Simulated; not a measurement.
Computed properties of CuI

CuI (CsCl type, space group No. 221), a = b = c = 3.539 Å, α = β = γ = 90.00°.

Space group Pm-3m (No. 221), CsCl type; conventional cell a = 3.5393 Å, b = 3.5393 Å, c = 3.5393 Å, α = 90.00°, β = 90.00°, γ = 90.00°.

Method: PBEsol (plane waves, PAW). Geometry: relaxed at this level of theory. Other levels are named where they apply.

### Cell and energy

| Property | Result |
|---|---|
| Volume per atom | 22.17 Å³ |
| Density | 7.13 g/cm³ |
| Formation energy from the elements (no fitted shifts) | 0.60 eV/atom |

### Electronic structure

| Item | Value |
|---|---|
| Electronic character | metallic (no gap) |
| Density of states at the Fermi level | 0.79 states/eV per atom (mean over ±0.08 eV) |
| Gap with spin–orbit coupling | none (metallic) |

### Magnetism

| Item | Value |
|---|---|
| Magnetic order | non-magnetic (starting moments vanished) |

### Mechanics

| Property | Value |
|---|---|
| Bulk modulus (Birch–Murnaghan fit) | 45.6 GPa |
| Pressure derivative B′ | 5.0 |
| Elastic constants (relaxed ions, GPa) | C11 = 78.2, C12 = 30.4, C44 = -38.5 |
| Mechanical stability | unstable (C has a negative eigenvalue) |

### Phonons

| Property | Result |
|---|---|
| Zone-centre stability | unstable, softest mode 75i cm⁻¹ |

The start of the workflow was typed in or built on a structure type; neither database checked (COD, Materials Project) lists it. It is not the phase usual at ambient conditions (space group No. 216). Symmetry was held in the PBEsol relaxation. The workflow began spin-polarised and lost its moments. Its formation energy is positive at this level, so the cell may be metastable or incomplete. As this level gives no gap, shear constants depend on the k-mesh and smearing (Fermi–Dirac, 0.1 eV here). As this level gives no gap, phonon frequencies hold no LO–TO term and depend on the k-mesh and smearing (Fermi–Dirac, 0.1 eV here). The references are the lowest solids computed at this level, not always the standard phases. Scalar-relativistic: spin–orbit coupling is off unless named, which matters more the heavier the elements.

Potentials: the earlier of the program's two PAW sets. The files were generated under PBE; for other functionals the program regenerates the frozen cores, and for LDA and PBEsol the local potential too.
